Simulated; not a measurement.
Nb₂AlB₂ in space group Cmmm (No. 65; Al on 2a, Nb on 4j, B on 4i), the unnamed program at the r²SCAN level (PAW), all energies at zero smearing, with the estimated change up to a 700 eV cutoff added, with one set of potentials and settings (totals compare only within such a set). Cell of 5 atoms (1 Al, 2 Nb, 2 B): -9983.779 eV.

```json
[
 {"element": "Al", "reference phase": "Fm-3m, 1 atoms in the cell", "E (eV/atom)": "-540.4106"},
 {"element": "Nb", "reference phase": "Im-3m, 1 atoms in the cell", "E (eV/atom)": "-4563.6587"},
 {"element": "B", "reference phase": "R-3m, 12 atoms in the cell", "E (eV/atom)": "-156.5545"}
]
```

Formation energy per atom, worked out: (-9983.779 − 1×(-540.4106) − 2×(-4563.6587) − 2×(-156.5545))/5 = -0.588 eV/atom (-57 kJ per mol of atoms), at 0 K, without zero-point energy or fitted corrections.

The start of the workflow was typed in or built on a structure type; neither database checked (COD, Materials Project) lists it. Its standing as an ambient phase is unchecked. Symmetry was held in the r²SCAN relaxation; whether a distortion lowers the energy is not shown. The run is not spin-polarised. The references are the lowest solids computed at this level, not always the standard phases.

Potentials: the earlier of the program's two PAW sets. The files were generated under PBE; for other functionals the program regenerates the frozen cores, and for LDA and PBEsol the local potential too.
